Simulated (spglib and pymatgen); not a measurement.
**EuSe: one structure**

```yaml
crystal:
  lattice:
    - [0.00000, 3.06437, 3.06437]
    - [3.06437, 0.00000, 3.06437]
    - [3.06437, 3.06437, 0.00000]
  atoms:
    - { symbol: Eu, position: [0.00000, 0.00000, 0.00000] }
    - { symbol: Se, position: [0.50000, 0.50000, 0.50000] }
```

Question: Compute the reciprocal basis b1, b2, b3 (a_i·b_j = 2π δ_ij).

Answer: rows in 1/Å:
```
-1.0252   1.0252   1.0252
 1.0252  -1.0252   1.0252
 1.0252   1.0252  -1.0252
```

Zone volume 4.310 Å⁻³.

Question: How many irreducible k-points remain of a Γ-centred 12×12×12 mesh, with time reversal?

Answer: 72 of 1728.

Structure: Materials Project mp-21009, relaxed with DFT. (spglib and pymatgen; tolerance 0.01 Å.)
